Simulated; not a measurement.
Level: r2SCAN, no spin polarisation; 500 eV; 4×4×4 Γ-centred mesh; fermi-dirac occupations (width 0.1 eV); the program, fixed geometry.

Computed maps in the lattice plane spanned by b (left to right, 4.74 Å, 14 points from zero) and c (bottom to top, 4.74 Å, 14 points from zero), 90° apart, at height 0.000 along a. The fields are smooth PAW ones with compensation charges, not the true ones near nuclei.

Valence density. Digits on a logarithmic scale: 0 up to 0.03 e/Å³, each further digit a factor of 1.6, 9 from 1.3 e/Å³ up:
```
99866999996689
98645799975468
66433567653346
76533334333356
99753333333579
99963333333699
99974333334799
99963333333699
99753333333579
76533334333356
66433567653346
98645799975468
99866999996689
99967999997699
```

Task: The cell is Yb$_{3}$SnO. Which atoms lie within 0.2 Å of this plane, and where (fractions of b and c)?

Result: Yb at (0.50, 0.00), Yb at (0.00, 0.50), O at (0.00, 0.00). The whole cell:
```
CELL_PARAMETERS angstrom
4.73889 0.00000 0.00000
0.00000 4.73889 0.00000
0.00000 0.00000 4.73889
ATOMIC_POSITIONS crystal
Yb 0.50000 0.00000 0.00000
Yb 0.00000 0.50000 0.00000
Yb 0.00000 0.00000 0.50000
Sn 0.50000 0.50000 0.50000
O 0.00000 0.00000 0.00000
```

Origin: a known structure type with other elements, at an estimated volume, so it need not be a known compound. Caveats: no spin polarisation, so a magnetic state may lie lower; the k mesh is coarse if the cell is a metal; f levels without a U or exact exchange are poorly placed.

The run behind this (5 atoms in its input) needed 36 s (wall time) on one thread (processor not recorded). The program was a development build.
